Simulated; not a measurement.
HgO:
Space group P3₂21 (No. 154); a = 3.809 Å, b = 3.809 Å, c = 9.012 Å, α = 90.00°, β = 90.00°, γ = 120.00°

| atom | site | symmetry | x | y | z |
|---|---|---|---|---|---|
| Hg | 3a | .2. | 0.2077 | 0.2077 | 0.0000 |
| O | 3b | .2. | 0.5853 | 0.5853 | 0.5000 |

Relaxed at zero pressure with plane-wave PAW PBE.

**Question.** The volume is lowered by 3 % and shape and atoms relax at that volume. What pressure results, and how do the axes share the change?

**Answer.** 0.5 GPa; a -1.2 %, b -1.2 %, c -0.6 %; the energy rises by 1 meV/atom.

**Question.** The gap sampled on the k-mesh is 1.62 eV before. And after?

**Answer.** 1.57 eV.

**Question.** Give the new structure.

**Answer.** 
Space group P3₂21 (No. 154); a = b = 3.762 Å, c = 8.959 Å, α = β = 90.00°, γ = 120.00°

| atom | site | symmetry | x | y | z |
|---|---|---|---|---|---|
| Hg | 3a | .2. | 0.2147 | 0.2147 | 0.0000 |
| O | 3b | .2. | 0.5755 | 0.5755 | 0.5000 |

The phase is kept; no other phase was compared at this pressure.

Space group P3_221. The cell is a constructed one: a structure type filled with these elements; the Crystallography Open Database copy checked does not list it. COD files the formula under space group No. 44, 62, so this cell is another polymorph or a model. Its standing as an ambient phase is unchecked. The cell was relaxed with PBE under the symmetry of its start; whether a distortion lowers the energy is not shown. The volume moved by 40 % from the start of the relaxation. A crystal of weakly bound chains computed without a dispersion correction: the cell and the soft elastic constants depend strongly on that. Spin–orbit coupling is left out wherever it is not named.

Potentials: the later of the program's two PAW sets.
